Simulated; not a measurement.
Why doesn't this Co$_{3}$O$_{4}$ calculation finish?

We look at Co$_{3}$O$_{4}$: a measured crystal structure (space group Fd-3m), with 14 atoms per cell. Sizeable forces remain on the atoms, so the positions aren't those of the computed minimum. Source: COD entry 9005899, which need not be the ambient phase.

Computed with DFT, PBE, PAW, plane waves, scalar-relativistic.

```yaml
crystal:
  lattice:
    - [0.0, 4.0773, 4.0773]
    - [4.0773, 0.0, 4.0773]
    - [4.0773, 4.0773, 0.0]
  atoms:
    - { symbol: Co, position: [0.75, 0.75, 0.75], spin: 3.0 }
    - { symbol: Co, position: [0.5, 0.5, 0.5], spin: 3.0 }
    - { symbol: Co, position: [0.125, 0.125, 0.125], spin: 3.0 }
    - { symbol: Co, position: [0.625, 0.125, 0.125], spin: 3.0 }
    - { symbol: Co, position: [0.125, 0.125, 0.625], spin: 3.0 }
    - { symbol: Co, position: [0.125, 0.625, 0.125], spin: 3.0 }
    - { symbol: O, position: [0.886, 0.886, 0.886] }
    - { symbol: O, position: [0.908, 0.364, 0.364] }
    - { symbol: O, position: [0.886, 0.886, 0.342] }
    - { symbol: O, position: [0.364, 0.908, 0.364] }
    - { symbol: O, position: [0.342, 0.886, 0.886] }
    - { symbol: O, position: [0.364, 0.364, 0.364] }
    - { symbol: O, position: [0.886, 0.342, 0.886] }
    - { symbol: O, position: [0.364, 0.364, 0.908] }
magnetization:
  spin_polarized: true
hamiltonian:
  xc: pbe
  pseudopotentials: { kind: paw }
basis:
  ecutwfc: 420
kpoints:
  mp_grid: { grid: [3, 3, 3] }
scf:
  occupations: { method: fermi_dirac, width: 0.1 }
  lower_state_search: "off"
  algorithm: density_mixing
  max_iter: 70
  mixing: { algorithm: anderson, ndim: 1, beta: 0.3, preconditioner: none }
output:
  forces: true
  stress: true
```

The starting density is a sum of atomic densities.

A semilocal functional without U tends to delocalise d and f electrons, and can give a metal where the real compound is an insulator. Only one magnetic start was run, with no search, so the state need not be the lowest.

Command:
```sh
dft run input.yaml --threads 2 --pin off --max-ram 5120MiB --backend cpu --events-out ev --progress --plain --runs-dir out
```

It took 78 s on 2 threads of Arm Neoverse V1, on a shared host, peak memory 0.46 GiB.

```
SCF iter   1: F=—  HF=-35302.513159 eV  |F-HF|=—  |Δ(HF+E_count)|=         —  Δρ=3.64e-1 (↑9.20e-2 ↓3.64e-1)  dr2=1.56e2  dr2_m=4.23e1  M=5.519 μB ∫|m|=5.919 μB  β_m=0.30  ethr=3.10e-3  ⟨swp⟩=5.2  Hψ=2695  notcnv=0  defer=4
SCF iter   2: F=—  HF=-35318.864093 eV  |F-HF|=—  |Δ(HF+E_count)|=    1.64e1  Δρ=2.71e-1 (↑1.75e-1 ↓2.71e-1)  dr2=1.99e2  dr2_m=6.37e0  M=21.367 μB ∫|m|=21.373 μB  β_m=0.30  ethr=3.10e-3  ⟨swp⟩=4.0  Hψ=2039  notcnv=0  defer=68
SCF iter   3: F=—  HF=-35350.617666 eV  |F-HF|=—  |Δ(HF+E_count)|=    3.18e1  Δρ=4.76e-1 (↑1.51e-1 ↓4.76e-1)  dr2=4.67e2  dr2_m=4.30e1  M=12.599 μB ∫|m|=12.674 μB  β_m=0.30  ethr=3.10e-3  ⟨swp⟩=4.0  Hψ=2568  notcnv=0  defer=59
SCF iter   4: F=—  HF=-35565.171997 eV  |F-HF|=—  |Δ(HF+E_count)|=    2.15e2  Δρ=6.89e-1 (↑6.42e-1 ↓6.89e-1)  dr2=1.95e3  dr2_m=1.07e2  M=1.943 μB ∫|m|=2.025 μB  β_m=0.30  ethr=3.10e-3  ⟨swp⟩=6.8  Hψ=2708  notcnv=0  defer=80
SCF iter   5: F=—  HF=-35910.541521 eV  |F-HF|=—  |Δ(HF+E_count)|=    3.45e2  Δρ=9.70e-1 (↑9.70e-1 ↓7.40e-1)  dr2=4.04e3  dr2_m=1.12e2  M=1.645 μB ∫|m|=1.915 μB  β_m=0.30  ethr=3.10e-3  ⟨swp⟩=9.8  Hψ=4308  notcnv=0  defer=124
SCF iter   6: F=—  HF=-36136.119963 eV  |F-HF|=—  |Δ(HF+E_count)|=    2.26e2  Δρ=9.24e-1 (↑7.24e-1 ↓9.24e-1)  dr2=3.44e3  dr2_m=1.17e2  M=0.875 μB ∫|m|=1.115 μB  β_m=0.31  ethr=3.10e-3  ⟨swp⟩=15.5  Hψ=5823  notcnv=0  defer=90
Mixer restart at iter 6: flushing history
spin-set hold released at iteration 6 (the charge has settled, or the pull on large starting moments outlasts its swing): the magnetisation degrees of freedom join the quasi-Newton model from the next iteration; the mixer history was flushed
SCF iter   7: F=—  HF=-35773.022015 eV  |F-HF|=—  |Δ(HF+E_count)|=    3.63e2  Δρ=8.62e-1 (↑8.62e-1 ↓7.28e-1)  dr2=3.53e3  dr2_m=4.80e1  M=1.784 μB ∫|m|=2.178 μB  β_m=0.35  ethr=3.10e-3  ⟨swp⟩=14.1  Hψ=5336  notcnv=0  defer=110
SCF iter   8: F=—  HF=-36155.644950 eV  |F-HF|=—  |Δ(HF+E_count)|=    3.83e2  Δρ=8.38e-1 (↑7.28e-1 ↓8.38e-1)  dr2=3.46e3  dr2_m=2.68e1  M=0.542 μB ∫|m|=0.685 μB  β_m=0.32  ethr=3.10e-3  ⟨swp⟩=10.2  Hψ=5063  notcnv=0  defer=92
[... 52 iterations left out ...]
SCF iter  61: F=—  HF=-35767.602293 eV  |F-HF|=—  |Δ(HF+E_count)|=    3.98e2  Δρ=7.72e-1 (↑7.72e-1 ↓7.72e-1)  dr2=3.49e3  dr2_m=2.78e-6  M=0.001 μB ∫|m|=0.008 μB  β_m=1.20  ethr=3.10e-3  ⟨swp⟩=9.4  Hψ=3883  notcnv=0  defer=119
SCF iter  62: F=—  HF=-36165.143911 eV  |F-HF|=—  |Δ(HF+E_count)|=    3.98e2  Δρ=7.72e-1 (↑7.72e-1 ↓7.72e-1)  dr2=3.49e3  dr2_m=6.01e-6  M=0.001 μB ∫|m|=0.006 μB  β_m=0.54  ethr=3.10e-3  ⟨swp⟩=7.2  Hψ=3974  notcnv=0  defer=62
SCF iter  63: F=—  HF=-35767.595205 eV  |F-HF|=—  |Δ(HF+E_count)|=    3.98e2  Δρ=7.72e-1 (↑7.72e-1 ↓7.72e-1)  dr2=3.49e3  dr2_m=3.31e-6  M=0.003 μB ∫|m|=0.011 μB  β_m=0.30  ethr=3.10e-3  ⟨swp⟩=9.9  Hψ=3899  notcnv=0  defer=117
SCF iter  64: F=—  HF=-36165.055615 eV  |F-HF|=—  |Δ(HF+E_count)|=    3.97e2  Δρ=7.72e-1 (↑7.72e-1 ↓7.72e-1)  dr2=3.49e3  dr2_m=2.32e-6  M=0.001 μB ∫|m|=0.003 μB  β_m=0.92  ethr=3.10e-3  ⟨swp⟩=6.9  Hψ=3967  notcnv=0  defer=64
SCF iter  65: F=—  HF=-35767.650872 eV  |F-HF|=—  |Δ(HF+E_count)|=    3.97e2  Δρ=7.72e-1 (↑7.72e-1 ↓7.72e-1)  dr2=3.49e3  dr2_m=2.27e-6  M=0.001 μB ∫|m|=0.007 μB  β_m=1.20  ethr=3.10e-3  ⟨swp⟩=9.1  Hψ=3832  notcnv=0  defer=123
SCF iter  66: F=—  HF=-36165.134474 eV  |F-HF|=—  |Δ(HF+E_count)|=    3.97e2  Δρ=7.72e-1 (↑7.72e-1 ↓7.72e-1)  dr2=3.49e3  dr2_m=5.42e-6  M=0.001 μB ∫|m|=0.009 μB  β_m=1.20  ethr=3.10e-3  ⟨swp⟩=7.4  Hψ=3983  notcnv=0  defer=64
SCF iter  67: F=—  HF=-35767.642035 eV  |F-HF|=—  |Δ(HF+E_count)|=    3.97e2  Δρ=7.72e-1 (↑7.72e-1 ↓7.72e-1)  dr2=3.49e3  dr2_m=6.01e-6  M=0.002 μB ∫|m|=0.008 μB  β_m=0.73  ethr=3.10e-3  ⟨swp⟩=9.9  Hψ=3870  notcnv=0  defer=118
SCF iter  68: F=—  HF=-36165.146921 eV  |F-HF|=—  |Δ(HF+E_count)|=    3.98e2  Δρ=7.72e-1 (↑7.72e-1 ↓7.72e-1)  dr2=3.49e3  dr2_m=1.27e-6  M=0.002 μB ∫|m|=0.003 μB  β_m=0.73  ethr=3.10e-3  ⟨swp⟩=16.2  Hψ=11493  notcnv=0
SCF iter  69: F=—  HF=-35767.607601 eV  |F-HF|=—  |Δ(HF+E_count)|=    3.98e2  Δρ=7.72e-1 (↑7.72e-1 ↓7.72e-1)  dr2=3.49e3  dr2_m=8.83e-7  M=0.000 μB ∫|m|=0.001 μB  β_m=0.36  ethr=3.10e-3  ⟨swp⟩=16.0  Hψ=16524  notcnv=0
SCF iter  70: F=—  HF=-36165.376072 eV  |F-HF|=—  |Δ(HF+E_count)|=    3.98e2  Δρ=7.72e-1 (↑7.72e-1 ↓7.72e-1)  dr2=3.49e3  dr2_m=8.56e-8  M=0.002 μB ∫|m|=0.002 μB  β_m=0.88  ethr=3.10e-3  ⟨swp⟩=16.4  Hψ=15216  notcnv=0
did not converge after 70 iterations: dr2 = 3.49e3 (threshold 1.00e-7), under the density mixer `anderson` [...]
```

Problem. What is going wrong, and which changes make it converge?

Solution. The run falls into a cycle of 2 steps and the residual stays around 3e+03 eV: the energy estimate swings by 400 eV, as each step overshoots and the next one undoes it. Simple mixing is stable only while β stays under 2 divided by the largest eigenvalue of the (preconditioned) dielectric matrix; here it overshoots. Changes that cure it: mixing history raised to 8 (28 iterations); a switch to direct minimisation allowed after 20 iterations, with a limit of 70 (35 iterations). No help: Kerker preconditioner added (cycles, last residual 3e+02 eV); β lowered to 0.075 (cycles, last residual 3e+02 eV).
